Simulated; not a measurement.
FeP₄:
```yaml
crystal:
  lattice:
    - [2.50568, -5.12005, 0.00000]
    - [2.50568, 5.12005, 0.00000]
    - [0.00000, 0.00000, 5.53744]
  atoms:
    - { symbol: Fe, position: [0.17417, 0.82583, 0.75000] }
    - { symbol: Fe, position: [0.82583, 0.17417, 0.25000] }
    - { symbol: P, position: [0.00319, 0.63662, 0.13219] }
    - { symbol: P, position: [0.99681, 0.36338, 0.63219] }
    - { symbol: P, position: [0.63662, 0.00319, 0.86781] }
    - { symbol: P, position: [0.36338, 0.99681, 0.36781] }
    - { symbol: P, position: [0.30616, 0.26921, 0.80160] }
    - { symbol: P, position: [0.69384, 0.73079, 0.30160] }
    - { symbol: P, position: [0.26921, 0.30616, 0.19840] }
    - { symbol: P, position: [0.73079, 0.69384, 0.69840] }
```

Relaxed with PBE. Special points in fractions of this cell's reciprocal vectors: Γ (0.000, 0.000, 0.000); Y (-0.500, 0.500, 0.000); C0 (-0.310, 0.690, 0.000); Σ0 (0.310, 0.310, 0.000); Z (0.000, 0.000, 0.500); A0 (0.310, 0.310, 0.500); E0 (-0.310, 0.690, 0.500); T (-0.500, 0.500, 0.500); S (0.000, 0.500, 0.000); R (0.000, 0.500, 0.500).

List the band energies nearest the valence-band maximum at these points for plane-wave PAW PBE.

In eV from the valence-band maximum; about four levels below and three above (degenerate sets whole), none deeper than 8.9 eV; points with the same levels are listed once.

| k | below | above |
|---|---|---|
| Γ | -0.80 -0.56 -0.35 -0.31 | 1.18 1.72 1.85 |
| Y | -1.07 -1.06 -0.94 0.00 | 1.09 1.31 1.55 |
| C0 | -0.88 -0.85 -0.62 -0.36 | 1.05 1.58 1.72 |
| Z | -0.85 -0.85 -0.33 -0.33 | 1.77 1.77 2.20 2.20 |
| A0 | -0.97 -0.97 -0.68 -0.68 | 1.30 1.30 1.93 1.93 |
| T | -0.82 -0.82 -0.60 -0.60 | 0.97 0.97 1.28 1.28 |
| S | -0.95 -0.80 -0.59 -0.13 | 1.22 1.51 1.88 |
| R | -0.93 -0.93 -0.72 -0.72 | 1.36 1.36 1.87 1.87 |

Space group C222_1. The workflow started from a Materials Project entry (that database holds measured and hypothetical structures alike); the Crystallography Open Database files this formula in space group No. 20, but the cells were not matched. Its standing as an ambient phase is unchecked. The cell was relaxed with PBE under the symmetry of its start; whether a distortion lowers the energy is not shown. No spin polarisation was allowed.

Potentials: the later of the program's two PAW sets.
